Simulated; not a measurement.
CrCuO₂:
```yaml
crystal:
  lattice:
    - [4.92672, 0.00000, 0.00000]
    - [0.00000, 2.95698, 0.00000]
    - [-1.55358, 0.00000, 5.74489]
  atoms:
    - { symbol: Cu, position: [0.00000, 0.00000, 0.00000] }
    - { symbol: Cr, position: [0.50000, 0.00000, 0.50000] }
    - { symbol: O, position: [0.10317, 0.00000, 0.31935] }
    - { symbol: O, position: [0.89683, 0.00000, 0.68065] }
    - { symbol: Cu, position: [0.50000, 0.50000, 0.00000] }
    - { symbol: Cr, position: [0.00000, 0.50000, 0.50000] }
    - { symbol: O, position: [0.60317, 0.50000, 0.31935] }
    - { symbol: O, position: [0.39683, 0.50000, 0.68065] }
```
The run is spin-polarised; directions of the spins, atom by atom: 0 ↑ 0 0 0 ↓ 0 0.

Cartesian axes are those of the cell as given.

Task: Give the high-frequency dielectric tensor and the Born effective charge tensors of the independent atoms from DFPT, PBEsol (plane waves, PAW).

Result: 
ε∞:
```
 10.4   0.00  -0.01
 0.00   10.0   0.00
-0.01   0.00   8.75
```
Z* of atom 1 (Cu), rows: field, columns: displacement, in e:
```
0.65  0.00  0.02
0.00  0.62  0.00
0.02  0.00  1.44
```
Z* of atom 2 (Cr), rows: field, columns: displacement, in e:
```
 3.53   0.00  -0.22
 0.00   3.61   0.00
-0.15   0.00   1.85
```
Z* of atom 3 (O), rows: field, columns: displacement, in e:
```
-2.09   0.00   0.10
 0.00  -2.11   0.00
 0.07   0.00  -1.65
```

Space group C2/m. The cell lies within 0.15 Å of space group R-3m, so the lower symmetry may be a remainder of the relaxation or due to the spin order. The cell was relaxed with PBEsol under the symmetry of its start, as lowered by the spin order. The final state is antiferromagnetic, chosen from 4 collinear starts compared on coarse meshes (ties went to the first, and starts can fall back to one state), not a proven ground state. No Hubbard U is applied.

Potentials: the later of the program's two PAW sets.
